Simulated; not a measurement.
Relaxed hypothetical Ir (diamond):

```
Ir
1.0
    0.00000     5.50616     5.50616
    2.75308     0.00000     2.75308
    2.75308     2.75308     0.00000
Ir
4
Direct
  0.37500   0.75000   0.75000
  0.87500   0.75000   0.75000
  0.25000   0.50000   0.50000
  0.75000   0.50000   0.50000
```

The atoms are displaced by Q × the pattern below (from a DFPT mode at L = (0.5, 0.0, 0.0), largest move 1; Q in Å), at fixed cell. It is one choice among 2 degenerate patterns. (q is in reciprocal vectors of the primitive cell; the cell shown is doubled to hold the pattern.)

```json
[
 {"atom": "Ir1", "x": "-0.285", "y": "0.520", "z": "-0.805"},
 {"atom": "Ir2", "x": "0.285", "y": "-0.520", "z": "0.805"},
 {"atom": "Ir3", "x": "0.285", "y": "-0.520", "z": "0.805"},
 {"atom": "Ir4", "x": "-0.285", "y": "0.520", "z": "-0.805"}
]
```

Method: PBEsol (plane waves to 420 eV, PAW, scalar-relativistic). k mesh 15×15×15 (Γ-centred), Fermi-Dirac smearing 0.05 eV. Left out: 6 of 13 points, with atoms too close for the PAW data. With partly filled bands, energies and forces of such displacements shift with the k mesh and the smearing. Ir is run without spin polarisation. Ir was placed on the diamond prototype; in this space group it isn't among the measured cells at hand, so it is a hypothetical phase, unless it forms under other conditions; the measured ambient cells at hand have space group No. 225. Ir was relaxed with its symmetry unable to fall. Spin-orbit coupling is left out, though Ir is heavy.

| Q (Å) | −dE/dQ from forces (eV/Å) |
|---|---|
| -0.140 | 20.842 |
| -0.093 | 12.940 |
| -0.047 | 6.227 |
| 0.000 | 0.000 |
| 0.047 | -6.227 |
| 0.093 | -12.940 |
| 0.140 | -20.842 |

Problem. What harmonic wavenumber does the curvature at Q = 0 give?

Solution. 216 cm⁻¹. E″ = 131.68 eV/Å², M = Σ mᵢ|uᵢ|² = 768.9 u, ν̃ = 521.5·√(|E″|/M).

(A displaced cell: forces are minus the slopes of the energy, force constants its curvatures, and phonons follow from these.)
